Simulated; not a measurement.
**What DFT gives for YbP**

```
Yb P
1.0
     0.00000    2.69784    2.69784
     2.69784    0.00000    2.69784
     2.69784    2.69784    0.00000
Yb P
1 1
Direct
  0.00000 0.00000 0.00000
  0.50000 0.50000 0.50000
```

The numbers come from plane-wave PAW DFT: r2SCAN, no spin polarisation, 500 eV, 8×8×8 Γ-centred k points, fermi-dirac occupations (width 0.1 eV). Nothing was relaxed.

- Charges: Bader charges in e: Yb +1.54, P -1.54. In the mean Yb gives up most and P takes most.
- Formation energy: -1.36 eV an atom against the elements' usual phases (free molecules for gases, crystals otherwise, with no correction for O₂ or N₂), so it is bound against them; other compounds may still compete. Relaxing would lower it.
- Stress: The pressure is 10.3 GPa (compression positive), so with the atoms held at these fractions the cell would first expand.
- At the Fermi level: It is a metal, with about 3 states/eV a cell as the mean within 0.25 eV of the Fermi level, mostly Yb f (63 %) and P p (23 %).
- Forces: The forces vanish by the symmetry of the sites.

Origin: a known structure type with other elements, at an estimated volume, so it need not be a known compound. Caveats: no spin polarisation, so a magnetic state may lie lower; f levels without a U or exact exchange are poorly placed.

Cost: the run behind this (2 atoms in its input) took 14 s (wall time) on one thread (processor not recorded). The program was a development build.
